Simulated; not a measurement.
Polymorphs of SiC, each relaxed with LDA (plane waves, PAW):

A: 6H polytype (P6_3mc)
a = b = 3.0593 Å, c = 15.0106 Å, α = β = 90.00°, γ = 120.00°

```json
[
 {"atom": "Si", "site": "2a", "symmetry": "3m.", "x": "0.0000", "y": "0.0000", "z": "0.4998"},
 {"atom": "Si", "site": "2b", "symmetry": "3m.", "x": "0.3333", "y": "0.6667", "z": "0.3331"},
 {"atom": "Si", "site": "2b", "symmetry": "3m.", "x": "0.6667", "y": "0.3333", "z": "0.1666"},
 {"atom": "C", "site": "2a", "symmetry": "3m.", "x": "0.0000", "y": "0.0000", "z": "0.3745"},
 {"atom": "C", "site": "2b", "symmetry": "3m.", "x": "0.3333", "y": "0.6667", "z": "0.2081"},
 {"atom": "C", "site": "2b", "symmetry": "3m.", "x": "0.6667", "y": "0.3333", "z": "0.0416"}
]
```

B: P6_3/mmc
a = b = 3.1483 Å, c = 4.6533 Å, α = β = 90.00°, γ = 120.00°

| atom | site | symmetry | x | y | z |
|---|---|---|---|---|---|
| Si | 2c | -6m2 | 0.3333 | 0.6667 | 0.2500 |
| C | 2d | -6m2 | 0.6667 | 0.3333 | 0.2500 |

Problem. Order them by energy per atom at 0 K (lowest first) at the level LDA.

Solution. A (+0 meV/atom), B (+453 meV/atom)

Problem. Give each one's gap.

Solution. A 1.97 eV; B no gap.

Typed or built starts, not in the databases checked: B. Not an ambient phase: B, a hypothetical cell of flat layers with Si over C, which lie too close together to be weakly bound sheets. Unstable at this level: B. All cells were relaxed under the symmetry of their starts (and spin orders); stability against distortions was not tested throughout.

Energies hold the estimated change up to a 700 eV cutoff; steps of a few meV lie near the error of the meshes.

Potentials: the later of the program's two PAW sets.
